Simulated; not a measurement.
**How far is this BiSe₂ from the hull?**

The calculation used DFT PBE, scalar-relativistic, plane waves, PAW. Settings: cutoff 420 eV, Γ-centred meshes spaced at most about 0.3 Å⁻¹, and about 0.25 Å⁻¹ or finer for metals (2π included), Gaussian smearing. No spin polarisation.

Formation energies are uncorrected and refer to the elements' standard structures at the same level.

These are static total energies at zero pressure. No dispersion correction is applied, so the spacing and binding between layers, chains or molecules are poorly described (Bi2Se3 R-3m). Spin–orbit coupling, which can matter for Bi, is left out. The reference form of Se is held partly by dispersion forces, which this level lacks.

The competitors are the elements and 7 reference phases of this chemical system (from databases or known types: Bi2Se, Bi2Se3, Bi3Se4, Bi4Se3, Bi8Se9, BiSe, BiSe2), relaxed at the same level; other known phases may be missing.

The candidate was reached from: random cell.

```cif
data_structure
_symmetry_space_group_name_H-M 'Fd-3m:1'
_symmetry_Int_Tables_number 227
_cell_length_a 8.3502
_cell_length_b 8.3502
_cell_length_c 8.3502
_cell_angle_alpha 90.000
_cell_angle_beta 90.000
_cell_angle_gamma 90.000
_cell_volume 582.22
loop_
_atom_site_label
_atom_site_type_symbol
_atom_site_symmetry_multiplicity
_atom_site_Wyckoff_symbol
_atom_site_fract_x
_atom_site_fract_y
_atom_site_fract_z
_atom_site_occupancy
Bi1 Bi 8 b 0.00000 0.00000 0.50000 1
Se1 Se 16 c 0.12500 0.12500 0.12500 1
```

The lowest competing mixture at this composition:

```json
{"phase": "Se", "space group": "-", "source": "element", "share of atoms": "0.1667", "ΔE_f (eV/atom)": "0.000"}
{"phase": "Bi2Se3", "space group": "R-3m (No. 166)", "source": "Materials Project", "share of atoms": "0.8333", "ΔE_f (eV/atom)": "-0.392"}
```

Question: What are the hull's energy here, the candidate's formation energy and its margin?

Answer: The hull lies at -0.327 eV/atom, the weighted sum of the last column. The candidate has 0.478 eV/atom, which is 0.80 eV/atom above it. The candidate matches no cell in the subsets of the Crystallography Open Database and the Materials Project at hand. A phase this far over the hull is unlikely to be made.
